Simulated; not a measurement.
# Energy ranking of BiRh2 structures

Computed with DFT PBE, scalar-relativistic, plane waves, PAW. All cells share a 420 eV cutoff and Γ-centred k meshes spaced at most about 0.3 Å⁻¹ (about 0.25 or finer for metals, 2π included). No spin polarisation.

The zero of energy is the elements' standard structures at the same level; no fitted shifts are applied.

All energies are static (0 K, no zero-point motion). The comparison covers the computed candidates alone. Spin–orbit coupling, which can matter for Bi, is left out.

Invented guesses were relaxed alike, and ends that match in structure were merged. ΔE counts from the first row. Coordination counts all near atoms (those within 1.25 times the shortest distance at each site; a plus sign parts nearer from farther groups). The ends were matched against large subsets of the Crystallography Open Database and the Materials Project, so a missing match doesn't prove that a structure is unreported.

```csv
#,reached from,type and space group,atoms,Å³/atom,coordination,ΔE (meV/atom),gap on mesh (eV),in databases
1,Be2B type (Fm-3m),"fluorite, Fm-3m (No. 225)",3,20.0,"Bi 8, Rh 4+6",0,0.00,no match
2,MoSi2 (C11b) type (I4/mmm),"MoSi2 (C11b), I4/mmm (No. 139)",3,18.1,"Bi 10, Rh 10",122,0.00,no match
3,Hg2Rh type (P4/mmm),P4/mmm (No. 123),3,20.3,"Bi 8, Rh 8",157,0.00,no match
```

The lowest: Space group Fm-3m (No. 225), cubic, a = 6.213 Å. Around Bi lie 8 Rh at 2.69 Å; Rh is surrounded by 4 Bi at 2.69 Å and 6 Rh at 3.11 Å. Its energy over the elements is +0.14 eV/atom. The separate elements lie lower, so it is unstable against them. An observed structure of this formula, if there is one, may be missing.

```yaml
crystal:
  lattice:
    - [0.00000, 3.10659, 3.10659]
    - [3.10659, 0.00000, 3.10659]
    - [3.10659, 3.10659, 0.00000]
  atoms:
    - { symbol: Bi, position: [0.00000, 0.00000, 0.00000] }
    - { symbol: Rh, position: [0.25000, 0.25000, 0.25000] }
    - { symbol: Rh, position: [0.75000, 0.75000, 0.75000] }
```

The second: Space group I4/mmm (No. 139), tetragonal, a = 3.623 Å, c = 8.284 Å. Around Bi lie 2 Rh at 2.72 Å and 8 Rh at 2.93 Å; Rh is surrounded by 1 Bi at 2.72 Å, 5 Rh at 2.85–2.87 Å and 4 Bi at 2.93 Å. Counting all near atoms, the first has Bi 8, Rh 4+6 and the second has Bi 10, Rh 10. Cells relaxed within their symmetry can be saddle points.

```cif
data_structure
_symmetry_space_group_name_H-M 'I4/mmm'
_symmetry_Int_Tables_number 139
_cell_length_a 3.6230
_cell_length_b 3.6230
_cell_length_c 8.2836
_cell_angle_alpha 90.000
_cell_angle_beta 90.000
_cell_angle_gamma 90.000
_cell_volume 108.73
loop_
_atom_site_label
_atom_site_type_symbol
_atom_site_symmetry_multiplicity
_atom_site_Wyckoff_symbol
_atom_site_fract_x
_atom_site_fract_y
_atom_site_fract_z
_atom_site_occupancy
Bi1 Bi 2 a 0.00000 0.00000 0.00000 1
Rh1 Rh 4 e 0.50000 0.50000 0.17206 1
```

Some types were kept out of the candidates beforehand, so the set may lack a known form.
